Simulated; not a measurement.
The relaxed structure here is a generated cell of ZnSe: the first start was made by placing the elements on the sites of a structure type, and the end was not matched to a known phase here, so it may be hypothetical. Known forms of ZnSe include space group No. 216.

The end point of a relaxation of ZnSe. Method: PBEsol (plane waves to 420 eV, PAW, scalar-relativistic).

```
CELL_PARAMETERS angstrom
      3.73347     0.00000     0.00000
      0.00000     3.73347     0.00000
      0.00000     0.00000     6.78251
ATOMIC_POSITIONS crystal
  Zn 0.00000 0.50000 0.00000
  Zn 0.50000 0.00000 0.50000
  Se 0.00000 0.00000 0.25000
  Se 0.00000 0.00000 0.75000
```

Task: Determine the symmetry and give the standard cell with its independent sites.

Result: Space group P4₂/mmc (No. 131); a = 3.7335 Å, b = 3.7335 Å, c = 6.7825 Å, α = 90.00°, β = 90.00°, γ = 90.00°

| atom | site | symmetry | x | y | z |
|---|---|---|---|---|---|
| Zn | 2c | mmm. | 0.0000 | 0.5000 | 0.0000 |
| Se | 2e | -4m2 | 0.0000 | 0.0000 | 0.2500 |

Task: Give the shortest distances between elements (the closest pairs, up to four, under 3.6 Å).

Result: Se–Zn 2.52 Å; Se–Se 3.39 Å.

```json
{
  "volume_per_atom": "23.64 Å³",
  "density": "5.07 g/cm³",
  "band_gap": "no gap (metallic)",
  "Density of states at the Fermi level": "about 0.27 states/eV/atom (0.05 eV Fermi–Dirac broadening, 13×13×7 k-mesh)"
}
```

No spin polarisation in the result.

The run could not lose the symmetry of its start: the end is stationary, and may be a saddle point rather than a minimum.

All atoms sit on sites fixed by symmetry, so only the cell could relax.
